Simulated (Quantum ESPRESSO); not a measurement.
Field gradients of Cs$_{3}$BiCl$_{6}$ from the PAW reconstruction of the field gradient on a scalar-relativistic PBE ground state (a modified build of Quantum ESPRESSO, JTH datasets). The input of pw.x:

```
&CONTROL
  calculation = 'scf'
  prefix = 'x'
  pseudo_dir = './pseudo'
  outdir = './out'
  tprnfor = .true.
/
&SYSTEM
  ibrav = 0
  nat = 10
  ntyp = 3
  ecutwfc = 50
  ecutrho = 200
  occupations = 'fixed'
  nbnd = 46
/
&ELECTRONS
  conv_thr = 1e-11
/
ATOMIC_SPECIES
Cs 132.905 Cs.GGA_PBE-JTH.UPF
Bi 208.980 Bi.GGA_PBE-JTH.UPF
Cl 35.450 Cl.GGA_PBE-JTH.UPF
CELL_PARAMETERS angstrom
    0.000000000000     5.998180000000     5.998180000000
    5.998180000000     0.000000000000     5.998180000000
    5.998180000000     5.998180000000     0.000000000000
ATOMIC_POSITIONS crystal
Cs     0.750000000000     0.750000000000     0.750000000000
Cs     0.250000000000     0.250000000000     0.250000000000
Cs     0.500000000000     0.500000000000     0.500000000000
Bi     0.000000000000     0.000000000000     0.000000000000
Cl     0.772980000000     0.227020000000     0.227020000000
Cl     0.227020000000     0.772980000000     0.772980000000
Cl     0.227020000000     0.772980000000     0.227020000000
Cl     0.772980000000     0.227020000000     0.772980000000
Cl     0.227020000000     0.227020000000     0.772980000000
Cl     0.772980000000     0.772980000000     0.227020000000
K_POINTS automatic
4 4 4 0 0 0
```
Geometry: a computed entry of the Materials Project; it was not checked against measured cells. It is Cs3BiCl6 in Fm-3m; whether this form has been observed was not checked. Stability against distortions was not tested.

Vzz is the sum of three terms, each taken along its main axis: the smooth valence density, the ions (nucleus and frozen core) with the augmentation charges of all other spheres, and the all-electron minus smooth density in the atom's own sphere. The split hangs on the datasets.  Cores are frozen. Against all-electron runs on small test molecules, this scheme's |Vzz| missed by −3 to −9 % on Cl.

```tsv
site	smooth valence density	ions and other spheres	own sphere	Vzz (a.u.)
Cl (atoms 5, 6, 7, 8, 9, 10)	-0.100	0.165	[?]	[?]
```

Task: What belongs in the gaps?

Result: 
- Cl (atoms 5, 6, 7, 8, 9, 10), own sphere: 0.797
- Cl (atoms 5, 6, 7, 8, 9, 10), Vzz (a.u.): 0.862
